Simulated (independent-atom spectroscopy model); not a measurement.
Calculated thin-foil intensities (RBEB ionisation, xraylib yields and rates) for an ideal detector. Only a fixed set of main lines is modelled (Kα, Kβ; from Sc Lℓ, Lη, Lα, Lβ1-4,6,15, Lγ1-3; from Gd Mα and Mβ, which are rough), and Siegbahn partners within 80 eV are merged at their weighted mean. Lines under 0.5 % are left out. Conditions: 120 keV beam, spectrum up to 20 keV.

Question: Every element of the compound shows at least one peak. Which elements are present, and in what ratio?

```csv
energy (keV),relative intensity
0.525,100.0
0.615,3.4
0.628,0.91
0.705,32.1
0.718,9.2
0.792,1.8
0.957,2.1
0.984,0.88
1.098,41.0
1.125,18.6
1.193,2.3
2.422,68.4
2.525,34.8
6.400,40.3
7.058,5.4
9.243,33.9
9.419,1.9
10.263,4.8
10.731,3.7
10.839,32.7
12.691,1.6
12.976,7.1
13.024,12.3
13.211,1.7
15.248,2.5
```

In this model the signal per atom, relative to the largest, is 0.325 for the peak at 0.525, 0.588 for the peak at 6.400, 0.599 for the peak at 1.098, 1.00 for the peak at 2.422.

Answer: Ga₂Fe₂Bi₂O₉. Assignments: 0.525 O Kα1,2, 0.615 Fe Lℓ, 0.628 Fe Lη, 0.705 Fe Lα1,2, 0.718 Fe Lβ1, 0.792 Fe Lβ3,4, 0.957 Ga Lℓ, 0.984 Ga Lη, 1.098 Ga Lα1,2, 1.125 Ga Lβ1, 1.193 Ga Lβ3,4, 2.422 Bi Mα1,2, 2.525 Bi Mβ, 6.400 Fe Kα1,2, 7.058 Fe Kβ1,3, 9.243 Ga Kα1,2, 9.419 Bi Lℓ, 10.263 Ga Kβ1,3, 10.731 Bi Lα2, 10.839 Bi Lα1, 12.691 Bi Lβ4, 12.976 Bi Lβ2,15, 13.024 Bi Lβ1, 13.211 Bi Lβ3, 15.248 Bi Lγ1. Intensity over signal per atom gives O 100.0/0.325 ≈ 310, Fe 40.3/0.588 ≈ 68, Ga 41.0/0.599 ≈ 68, Bi 68.4/1.00 ≈ 68, in the ratio 9 : 2 : 2 : 2.
